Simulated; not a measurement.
**Ca5Ir2N6: do the settings matter for the field gradients?**

This input was run with an electronic-structure code:

```yaml
crystal:
  lattice:
    - [5.0297290223, -3.3636878696, 0.0]
    - [5.0297290223, 3.3636878696, 0.0]
    - [-3.0020850118, 0.0, 12.0939812174]
  atoms:
    - { symbol: Ca, position: [0.62561235, 0.37438765, 0.75] }
    - { symbol: Ca, position: [0.37438765, 0.62561235, 0.25] }
    - { symbol: Ca, position: [0.31660599, 0.80273389, 0.00083219] }
    - { symbol: Ca, position: [0.19726611, 0.68339401, 0.49916781] }
    - { symbol: Ca, position: [0.68339401, 0.19726611, 0.99916781] }
    - { symbol: Ca, position: [0.80273389, 0.31660599, 0.50083219] }
    - { symbol: Ca, position: [0.28417096, 0.03892635, 0.72353217] }
    - { symbol: Ca, position: [0.96107365, 0.71582904, 0.77646783] }
    - { symbol: Ca, position: [0.71582904, 0.96107365, 0.27646783] }
    - { symbol: Ca, position: [0.03892635, 0.28417096, 0.22353217] }
    - { symbol: Ir, position: [0.70188877, 0.83422125, 0.55308696], spin: 1.0 }
    - { symbol: Ir, position: [0.16577875, 0.29811123, 0.94691304], spin: 1.0 }
    - { symbol: Ir, position: [0.29811123, 0.16577875, 0.44691304], spin: 1.0 }
    - { symbol: Ir, position: [0.83422125, 0.70188877, 0.05308696], spin: 1.0 }
    - { symbol: "N", position: [0.59508121, 0.67334125, 0.64026761] }
    - { symbol: "N", position: [0.32665875, 0.40491879, 0.85973239] }
    - { symbol: "N", position: [0.40491879, 0.32665875, 0.35973239] }
    - { symbol: "N", position: [0.67334125, 0.59508121, 0.14026761] }
    - { symbol: "N", position: [0.29732777, 0.28484439, 0.59530991] }
    - { symbol: "N", position: [0.71515561, 0.70267223, 0.90469009] }
    - { symbol: "N", position: [0.70267223, 0.71515561, 0.40469009] }
    - { symbol: "N", position: [0.28484439, 0.29732777, 0.09530991] }
    - { symbol: "N", position: [0.91668047, 0.99569859, 0.62745353] }
    - { symbol: "N", position: [0.00430141, 0.08331953, 0.87254647] }
    - { symbol: "N", position: [0.08331953, 0.00430141, 0.37254647] }
    - { symbol: "N", position: [0.99569859, 0.91668047, 0.12745353] }
magnetization:
  spin_polarized: true
kpoints:
  mp_grid: { grid: [6, 6, 3] }
scf:
  occupations: { method: fermi_dirac, width: 0.05 }
  mixing: { preconditioner: local_kerker }
hamiltonian:
  xc: pbe
  pseudopotentials: { kind: paw }
output:
  forces: true
  stress: true
  populations: true
  efg:
    quadrupole_moments_barn: { Ca: -0.0408, Ir: 0.751, "N": 0.02044 }
    contact_densities: true
total_charge: -1
```

```sh
dft run input.yaml --threads 2 --pin off --max-ram 5120MiB --backend cpu --events-out ev --progress --plain --runs-dir out
```

It converged. Of its output the block on the nuclei alone is shown, without the SCF iterations, energies, forces and stress (one atom of each set):

```
--- PAW observables at the nuclei: V_zz in 10²¹ V/m², potentials from the cell's mean, atoms counted from 1 ---
  atom   1  Ca V_zz =    -2.718276   η = 0.0643   by run symmetry: allowed   C_q = +2.6817 MHz
            electrostatic potential = -2217.815286 V   contact ρ = 41253.739465 e/Å³   contact ρ_s (e/Å³): all electrons +0.000001, valence +0.000001
  atom   3  Ca V_zz =    +2.246920   η = 0.7886   by run symmetry: allowed   C_q = -2.2167 MHz
            electrostatic potential = -2217.799909 V   contact ρ = 41253.375992 e/Å³   contact ρ_s (e/Å³): all electrons +0.000001, valence +0.000001
  atom   7  Ca V_zz =    +2.875571   η = 0.2766   by run symmetry: allowed   C_q = -2.8369 MHz
            electrostatic potential = -2217.983948 V   contact ρ = 41253.986257 e/Å³   contact ρ_s (e/Å³): all electrons +0.000002, valence +0.000002
  atom  11  Ir V_zz =   -23.033944   η = 0.9318   by run symmetry: allowed   C_q = -418.2757 MHz
            electrostatic potential = -15777.947316 V   contact ρ = 11166280.809595 e/Å³   contact ρ_s (e/Å³): all electrons +0.000032, valence +0.000040
  atom  15  N  V_zz =    -3.752322   η = 0.5359   by run symmetry: allowed   C_q = -1.8545 MHz
            electrostatic potential = -517.172938 V   contact ρ = 1416.205953 e/Å³   contact ρ_s (e/Å³): all electrons -0.000005, valence -0.000006
  atom  19  N  V_zz =    -1.049154   η = 0.6047   by run symmetry: allowed   C_q = -0.5185 MHz
            electrostatic potential = -516.785853 V   contact ρ = 1417.911213 e/Å³   contact ρ_s (e/Å³): all electrons +0.000014, valence +0.000020
  atom  23  N  V_zz =    -3.282157   η = 0.4250   by run symmetry: allowed   C_q = -1.6222 MHz
            electrostatic potential = -517.144139 V   contact ρ = 1416.460728 e/Å³   contact ρ_s (e/Å³): all electrons -0.000005, valence -0.000006
```

Problem. Can these gradients be trusted, and how do they compare with a run on standard settings?

Solution. Only as results of these settings. Against the standard input the change is `scf.mixing.preconditioner`: not typed → local_kerker; `total_charge`: not typed → -1. A site carries the number of its first atom; V_zz in 10²¹ V/m².

```json
{"site": "Ca1", "atom": "1", "V_zz standard": "-2.69", "η standard": "0.02", "V_zz here": "-2.72", "η here": "0.06"}
{"site": "Ca3", "atom": "3", "V_zz standard": "2.23", "η standard": "0.84", "V_zz here": "2.25", "η here": "0.79"}
{"site": "Ca7", "atom": "7", "V_zz standard": "2.80", "η standard": "0.32", "V_zz here": "2.88", "η here": "0.28"}
{"site": "Ir", "atom": "11", "V_zz standard": "22.0", "η standard": "0.90", "V_zz here": "-23.0", "η here": "0.93"}
{"site": "N15", "atom": "15", "V_zz standard": "-3.67", "η standard": "0.53", "V_zz here": "-3.75", "η here": "0.54"}
{"site": "N19", "atom": "19", "V_zz standard": "1.34", "η standard": "0.84", "V_zz here": "-1.05", "η here": "0.60"}
{"site": "N23", "atom": "23", "V_zz standard": "-3.15", "η standard": "0.44", "V_zz here": "-3.28", "η here": "0.43"}
```

The largest change of V_zz along a kept axis is on N23, from -3.15 to -3.28. The whole tensor moves most on Ir, by 2.73 along its most changed direction. In per cent, |V_zz| changes by +1 to +3 on Ca, +2 to +4 on N (all sites that start above 2, bar those whose gradient vanishes or changes sign or whose main axis turns by over 40°). On Ir, N19 the largest principal value lies along another axis in the second run, so the two V_zz can't be compared directly. The changed cell holds a charge of -1 on a uniform background, so it isn't the neutral crystal. SCF iterations: 14 and 15.

On the reference run: The largest force is 0.3 eV/Å, so the atoms aren't at the calculated equilibrium and relaxing them would move these values. With no gap above 0.1 eV, as in a metal, the gradients can converge slowly in k. Spin–orbit coupling is left out, which by the program's warning shifts gradients at and beside heavy atoms such as Ir by some per cent, and by up to a factor of two. Semilocal functionals make gaps too small and can close them, so the real compound need not be a metal. The start moments die out, and the run ends without spin.

Timing: of two timed runs behind this (inputs of 26 atoms), the shorter needed 5.1 min of wall time and the longer 5.6 min, on 2 threads of Arm Neoverse V2. The hosts were shared with other jobs. The program was a development build.
